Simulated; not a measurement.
Input file for the program:

Input:
```yaml
crystal:
  lattice:
    - [4.7715173037, 2.998961958, 0.0]
    - [-4.7715173037, 2.998961958, 0.0]
    - [-3.5364718611, 0.0, 4.6089045565]
  atoms:
    - { symbol: Bi, position: [0.8817702789, 0.3817681692, 0.2460221502], spin: 0.0 }
    - { symbol: Fe, position: [0.1997240596, 0.1997240596, 0.0], spin: 3.67 }
    - { symbol: O, position: [0.0441051277, 0.977547463, 0.7699733903], spin: 0.18 }
    - { symbol: O, position: [0.977547463, 0.0441051277, 0.2300266097], spin: 0.18 }
    - { symbol: O, position: [0.0204648083, 0.5204651137, 0.6915722441], spin: 0.0 }
    - { symbol: Bi, position: [0.3817681692, 0.8817702789, 0.7539778498], spin: 0.0 }
    - { symbol: Fe, position: [0.6997219756, 0.6997219756, 0.5], spin: -3.67 }
    - { symbol: O, position: [0.4775460128, 0.5441049911, 0.2034146994], spin: -0.18 }
    - { symbol: O, position: [0.5441049911, 0.4775460128, 0.7965853006], spin: -0.18 }
    - { symbol: O, position: [0.5204651137, 0.0204648083, 0.3084277559], spin: 0.0 }
kpoints:
  mp_grid: { grid: [6, 6, 6] }
  band_path:
    path:
      - [[0.0, 0.0, 0.0], [0.4069024379, 0.4069024379, 0.0]]  # Γ-C
      - [[-0.4069024379, 0.5930975621, 0.0], [-0.5, 0.5, 0.0], [0.0, 0.0, 0.0], [-0.5, 0.5, 0.5], [-0.249999819, 0.750000181, 0.5]]  # C_2-Y_2-Γ-M_2-D
      - [[0.249999819, 0.249999819, 0.5], [0.0, 0.0, 0.5], [0.0, 0.0, 0.0]]  # D_2-A-Γ
      - [[0.0, 0.5, 0.5], [0.0, 0.0, 0.0], [0.0, 0.5, 0.0]]  # L_2-Γ-V_2
      - [VBM, CBM]
    npoints: 12
basis: { xc_grid: 2 }
hamiltonian:
  xc: pbe
  pseudopotentials: { kind: paw }
magnetization: { spin_polarized: true }
scf:
  n_extra_bands: 25
  convergence: { dr2_threshold: 0.0000000001 }
  occupations: { method: gaussian, width: 0.02 }
checkpoint: { write: static.run }
output:
  forces: true
  stress: true
  eigenvalues: true
  cutoff_correction: 700 eV
  dos:
    e_range: [-15.0, 12.0]
    de: 0.05
    nscf_kmesh: { grid: [9, 9, 9] }
    projected: { site_lists: { cell: [Bi, Fe, O] } }
```

Output (shortened):

```
Pseudopotential: Bi, paw, valence charge 15
Pseudopotential: Fe, paw, valence charge 16
Pseudopotential: O, paw, valence charge 6
Functional definition: PBE
Crystal: 10 atoms, lattice volume = 131.903 Å³
Basis set: ecut = 420 eV, 2579 PW (Γ), exchange–correlation on 80×80×80 points (8 copies of the dense FFT grid, shifted against one another)
Bands: 74, of which v1, the nominal top of the filled ones, is band 49 counted from 1 (48 counted from 0)
Symmetry: 2 space group operations
Space group: C2 (ITA 5), of the structure as read, at distance tolerance 5.1e-5 Å
k-points: 68 of 216 (time reversal used)
Starting moments: Σ|m| = 8.06 μB on 6 of 10 sites
Starting magnetic order: altermagnet, d-wave, planar spin-momentum locking; spin-degenerate planes through Γ normal to [0 0 1], [1 -1 1] of the run's lattice
SCF iter   1: F=—  HF=-37152.790913 eV  |F-HF|=—  |Δ(HF+E_count)|=         —  Δρ=5.78e-2 (↑5.78e-2 ↓5.78e-2)  dr2=1.73e1  dr2_m=2.22e-1  M=0.000 μB ∫|m|=7.560 μB  β_m=0.30  ethr=3.10e-3  ⟨swp⟩=6.0  Hψ=39512  notcnv=0  defer=362
Mixer restart at iter 1: flushing history
preconditioner: auto → Resta (q_TF=auto, 2.596 Å⁻¹)
spin=Collinear: Resta preconditioning applied to the charge; magnetization (m = ρ↑ − ρ↓) channel mixes plain (no charge-response kernel on spin).
SCF iter   2: F=—  HF=-37151.806451 eV  |F-HF|=—  |Δ(HF+E_count)|=   9.84e-1  Δρ=2.45e-2 (↑2.45e-2 ↓2.45e-2)  dr2=1.46e0  dr2_m=3.85e-1  M=0.000 μB ∫|m|=7.977 μB  β_m=0.33  ethr=3.10e-3  ⟨swp⟩=3.0  Hψ=23337  notcnv=0  defer=2702
SCF iter   3: F=—  HF=-37153.406053 eV  |F-HF|=—  |Δ(HF+E_count)|=    1.60e0  Δρ=1.96e-2 (↑1.96e-2 ↓1.96e-2)  dr2=7.16e-1  dr2_m=2.70e-1  M=0.000 μB ∫|m|=8.094 μB  β_m=0.67  ethr=1.49e-3  ⟨swp⟩=2.1  Hψ=12395  notcnv=0  defer=2636
SCF iter   4: F=—  HF=-37155.823325 eV  |F-HF|=—  |Δ(HF+E_count)|=    2.42e0  Δρ=1.66e-2 (↑1.66e-2 ↓1.66e-2)  dr2=6.58e-1  dr2_m=1.38e-1  M=0.000 μB ∫|m|=8.391 μB  β_m=0.70  ethr=7.31e-4  ⟨swp⟩=2.0  Hψ=15140  notcnv=0  defer=2620
SCF iter   5: F=—  HF=-37155.916286 eV  |F-HF|=—  |Δ(HF+E_count)|=   9.30e-2  Δρ=6.26e-3 (↑6.26e-3 ↓6.26e-3)  dr2=1.58e-1  dr2_m=7.34e-3  M=0.000 μB ∫|m|=8.383 μB  β_m=0.67  ethr=6.71e-4  ⟨swp⟩=2.5  Hψ=15341  notcnv=0  defer=2520
SCF iter   6: F=—  HF=-37155.897425 eV  |F-HF|=—  |Δ(HF+E_count)|=   1.89e-2  Δρ=2.83e-3 (↑2.83e-3 ↓2.83e-3)  dr2=1.93e-2  dr2_m=5.00e-3  M=0.000 μB ∫|m|=8.412 μB  β_m=0.75  ethr=1.61e-4  ⟨swp⟩=2.0  Hψ=14152  notcnv=0  defer=2520
SCF iter   7: F=—  HF=-37155.898888 eV  |F-HF|=—  |Δ(HF+E_count)|=   1.46e-3  Δρ=1.05e-3 (↑1.05e-3 ↓1.05e-3)  dr2=3.44e-3  dr2_m=4.03e-4  M=0.000 μB ∫|m|=8.391 μB  β_m=0.80  ethr=1.97e-5  ⟨swp⟩=2.0  Hψ=14046  notcnv=0  defer=2520
SCF iter   8: F=—  HF=-37155.900868 eV  |F-HF|=—  |Δ(HF+E_count)|=   1.98e-3  Δρ=3.35e-4 (↑3.35e-4 ↓3.35e-4)  dr2=3.98e-4  dr2_m=2.66e-5  M=0.000 μB ∫|m|=8.387 μB  β_m=0.90  ethr=3.51e-6  ⟨swp⟩=2.0  Hψ=13153  notcnv=0  defer=2520
SCF iter  16: F=-37155.901025 eV  HF=-37155.901025 eV  |F-HF|=1.46e-11  |Δ(HF+E_count)|=  7.28e-12  Δρ=6.54e-8 (↑4.02e-8 ↓6.54e-8)  dr2=1.25e-11  dr2_m=8.07e-13  M=0.000 μB ∫|m|=8.387 μB  ethr=1.00e-12  ⟨swp⟩=9.3  Hψ=54851  notcnv=0
SCF 1 converged in 16 iterations: F = -37155.901025 eV  dr2 = 1.25e-11
NSCF: frozen V_eff on 68 k-points
NSCF: frozen V_eff on 68 k-points
NSCF: frozen V_eff on 68 k-points
NSCF: frozen V_eff on 68 k-points
NSCF: frozen V_eff on 12 k-points
NSCF: frozen V_eff on 9 k-points
NSCF: frozen V_eff on 17 k-points
NSCF: frozen V_eff on 17 k-points
NSCF: frozen V_eff on 10 k-points
NSCF: frozen V_eff on 4 k-points
NSCF: frozen V_eff on 10 k-points
NSCF: frozen V_eff on 5 k-points
NSCF: frozen V_eff on 125 k-points
NSCF: frozen V_eff on 205 k-points
SCF converged after 16 iterations
Magnetization: 0.0000 μB (49.0000 up, 49.0000 down)
Absolute magnetization: 8.3894 μB (∫|ρ↑−ρ↓|, with the PAW one-centre terms)
Spin contamination: 4.3880 ħ² per cell (⟨S²⟩ above its minimum at these occupations)
Per-site moments (μB) at R_I (Å): [(5.9375423621847187e-8, 0.9063416949976008), (3.447183640288292, 0.7920583594174521), (0.12047291216854443, 0.7920583594174521), (0.1204729121685444, 0.7920583594174524), (2.7627470448023834e-7, 0.8122996353881365), …
Free energy (F): -37155.901025 eV
Harris-Foulkes:  -37155.901025 eV  (|F-HF|=1.46e-11)
Internal energy: -37155.901025 eV  (E = F + TS)
E sigma→0 (E₀):  -37155.901025 eV
Estimated correction to a cutoff of 700 eV: -0.052218 eV
Fermi energy:    11.031368 eV
--- Per-component energies (eV) ---
  E_band       = -816.890562
  E_kinetic    = 2323.290219
  E_local      = -10445.402449  (includes V_loc(G=0)·N_el)
  E_nonlocal   = 1868.283918
  E_hartree    = 3984.556260
  E_xc         = -975.179445
  E_vxc        = -1148.638246  (∫ρ·V_xc dr)
  E_paw        = -25008.162207  (= ΣΔE_a)
  E_vpaw       = -1383.551967  (= ΣTr[D̂ρ^β])
  E_aug_tail   = 0.015605  (compensation charges beyond the density's cutoff)
  E_ewald      = -8903.302924
  E_smearing   =  0.000000  (= −TS)
  E_closure    = 0.000000  (closes the sum)
  Σ components = -37155.901025   (vs F -37155.901025, Δ=0.00e0)
  [band-id]    e_kinetic+e_local+e_nonlocal+2·e_hartree+e_vxc+e_vpaw+e_augmentation_tail = -816.890401   (vs E_band -816.890562, Δ=1.61e-4)
--- Forces (eV/Å), atoms counted from 1 ---
  atom   1  Bi    -0.00090242    -0.00017312     0.00112599
  atom   2  Fe     0.00000000    -0.00012721     0.00000000
  atom   3  O     -0.00152630     0.00035720     0.00016455
  atom   4  O      0.00152630     0.00035720    -0.00016455
  atom   5  O     -0.00072028    -0.00041217     0.00091563
  atom   6  Bi     0.00090242    -0.00017312    -0.00112599
  atom   7  Fe     0.00000000    -0.00012361     0.00000000
  atom   8  O      0.00021643     0.00035405     0.00152476
  atom   9  O     -0.00021643     0.00035405    -0.00152476
  atom  10  O      0.00072028    -0.00041217    -0.00091563
  max |Σ_I F_I| component: 1.08e-6 eV/Å
--- Stress (GPa, compression-positive) ---
       -0.003388       0.000000      -0.005941
        0.000000      -0.000167       0.000000
       -0.005941       0.000000      -0.000190
  P = ⅓ Tr σ = -0.0012 GPa (-0.012 kbar)
--- Band table (eV; the first three rows and the last of 136) ---
  k-point 0 ↑: bands = ["-79.4048", "-74.9763", "-45.4208", "-45.4187", "-45.3816", "-41.1069", "-41.1029", "-41.0551", "-12.2892", "-12.2809", "-12.2770", "-12.1949", "-12.1781", "-12.1699", "-12.1520", "-12.1163", "-12.0902", "-12.0694", "-8.5897", …
  k-point 1 ↑: bands = ["-79.4048", "-74.9763", "-45.4208", "-45.4187", "-45.3816", "-41.1069", "-41.1029", "-41.0551", "-12.2882", "-12.2766", "-12.2707", "-12.1961", "-12.1772", "-12.1705", "-12.1525", "-12.1192", "-12.0914", "-12.0736", "-8.5018", …
  k-point 2 ↑: bands = ["-79.4048", "-74.9763", "-45.4208", "-45.4187", "-45.3816", "-41.1069", "-41.1029", "-41.0551", "-12.2856", "-12.2684", "-12.2528", "-12.2059", "-12.1751", "-12.1715", "-12.1494", "-12.1274", "-12.0935", "-12.0827", "-8.2559", …
  k-point 67 ↓: bands = ["-79.4048", "-74.9763", "-45.4208", "-45.4187", "-45.3816", "-41.1070", "-41.1029", "-41.0551", "-12.2840", "-12.2644", "-12.2316", "-12.2242", "-12.1742", "-12.1716", "-12.1422", "-12.1361", "-12.0942", "-12.0880", "-7.9259", …
```

Cost: around 11 core-minutes (rough) on shared cores.

Space group Ima2. The start of the workflow was typed in or built on a structure type; neither database checked (COD, Materials Project) lists it. It is not the phase usual at ambient conditions (space group No. 161). The cell was relaxed with PBE under the symmetry of its start, as lowered by the spin order; its stability against distortions is not shown here. The final state is antiferromagnetic, chosen from 3 collinear starts compared on coarse meshes (ties went to the first, and starts can fall back to one state), not a proven ground state. No Hubbard U is applied. Point labels and valley counts follow the cell and symmetry of the run, lower than the named group. Scalar-relativistic: spin–orbit coupling is off unless named, which matters more the heavier the elements.

Potentials: the later of the program's two PAW sets.

The program is a plane-wave DFT code.
